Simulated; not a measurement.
The relaxed structure here is a generated cell of Au: the first start was made by placing the elements on the sites of a structure type, and the end was not matched to a known phase here, so it may be hypothetical. Known forms of Au include space group No. 225.

A relaxed structure of Au. Method: PBEsol (plane waves to 420 eV, PAW, scalar-relativistic).

```cif
data_Au8
_chemical_formula_sum 'Au8'
_space_group_name_H-M_alt 'P 1'
_space_group_IT_number 1
_cell_length_a 6.25443
_cell_length_b 6.25443
_cell_length_c 6.25443
_cell_angle_alpha 109.471
_cell_angle_beta 109.471
_cell_angle_gamma 109.471
loop_
_space_group_symop_operation_xyz
  'x, y, z'
loop_
_atom_site_label
_atom_site_type_symbol
_atom_site_fract_x
_atom_site_fract_y
_atom_site_fract_z
_atom_site_occupancy
Au1 Au 0.28587 0.28587 0.28587 1
Au2 Au 0.50000 0.00000 0.21413 1
Au3 Au 0.00000 0.21413 0.50000 1
Au4 Au 0.21413 0.50000 0.00000 1
Au5 Au 0.71413 0.71413 0.71413 1
Au6 Au 0.50000 0.00000 0.78587 1
Au7 Au 0.00000 0.78587 0.50000 1
Au8 Au 0.78587 0.50000 0.00000 1
```

Question: Find the space group and the Wyckoff positions (tolerance 0.01 Å).

Answer: Space group Ia-3 (No. 206); a = b = c = 7.222 Å, α = β = γ = 90.00°

| atom | site | symmetry | x | y | z |
|---|---|---|---|---|---|
| Au | 16c | .3. | 0.1429 | 0.1429 | 0.1429 |

This is the AFLOW prototype A_cI16_206_c (as in Si).

Question: Give the shortest distances between elements (the closest pairs, up to four, under 3.6 Å).

Answer: Au–Au 2.58 Å.

```json
{
 "volume_per_atom": "23.54 Å³",
 "density": "13.89 g/cm³",
 "band_gap": "no gap (metallic)",
 "Density of states at the Fermi level": "about 0.30 states/eV/atom (0.05 eV Fermi–Dirac broadening, 9×9×9 k-mesh)"
}
```

No spin polarisation in the result.

The run could not lose the symmetry of its start, so the end can be a saddle point.
